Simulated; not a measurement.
NbO (Pm-3m), relaxed and computed with several functionals (plane waves, PAW).

| functional | a (Å) | ΔH_f (eV/atom) | B₀ by P(V) fit (GPa) |
|---|---|---|---|
| r²SCAN | ? | ? | ? |
| PBEsol | 4.191 | -2.09 | 264 |
| PBE | 4.234 | -2.00 | 242 |

Question: What belongs in the gaps?

Answer: 
- r²SCAN, a (Å): 4.217
- r²SCAN, ΔH_f (eV/atom): -2.20
- r²SCAN, B₀ by P(V) fit (GPa): 259

Standing as an ambient phase not checked: NbO, Pm-3m (Nb on 3c, O on 3d). All cells were relaxed under the symmetry of their starts (and spin orders); stability against distortions was not tested throughout. Rows with no word on spin ran without spin polarisation. Scalar-relativistic: spin–orbit coupling is off unless named, which matters more the heavier the elements.

Potentials: the later of the program's two PAW sets.

The program is a plane-wave DFT code.

Formation energies count from the lowest solids of the elements computed at the same level, not from gases.
